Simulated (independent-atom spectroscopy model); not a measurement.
Simulated ion backscattering from a thin film (Rutherford cross sections with L'Ecuyer screening, mean atomic weights, no energy loss or resonances); ideal resolution, and atoms about as light as the ion give no peak. Conditions: 2 MeV ⁴He ions, scattering angle 165°.

Task: Which composition gives this spectrum?

```csv
energy (keV),relative intensity
433,0.66
1828,87.4
1841,100.0
```

In this model the signal per atom, relative to the largest, is 0.00331 for the peak at 433, 0.874 for the peak at 1828, 1.00 for the peak at 1841.

A. LuB₄Os
B. LuB₂Os
C. LuB₂Os₃
D. Lu₂B₂Os₃

Result: B. Assignments: 433 B, 1828 Lu, 1841 Os. Intensity over signal per atom gives B 0.66/0.00331 ≈ 200, Lu 87.4/0.874 ≈ 100, Os 100.0/1.00 ≈ 100, in the ratio 2 : 1 : 1.
